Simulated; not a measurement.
Ge in space group P6_3/mmc (No. 194; Ge on 4f) at seven volumes, LDA in a plane-wave PAW code, shape and atoms relaxed at each. One row is withheld.

| V (Å³/atom) | P (GPa) |
|---|---|
| 20.167 | 8.53 |
| 20.832 | 5.19 |
| 21.497 | 2.37 |
| 22.161 | 0.00 |
| 22.826 | -1.97 |
| 23.491 | ? |
| 24.156 | -5.06 |

Fit the shown pressures and predict the withheld one.

P = (3/2)B₀(x^(7/2) − x^(5/2))[1 + (3/4)(B′ − 4)(x − 1)] with x = (V₀/V)^(2/3). Least squares on the six rows gives V₀ = 22.164 Å³/atom, B₀ = 72.1 GPa, B′ = 4.76. At V = 23.491, x = 0.9620 and P = -3.65 GPa. The run itself gave -3.65 GPa.

The first step of the workflow began from a Materials Project structure, measured or hypothetical; the Crystallography Open Database copy checked does not list it. It is not the phase usual at ambient conditions (space group No. 227). The LDA relaxation kept the symmetry of its start; of distortions, only those at the zone centre were tested.

Potentials: the earlier of the program's two PAW sets. The files were generated under PBE; for other functionals the program regenerates the frozen cores, and for LDA and PBEsol the local potential too.
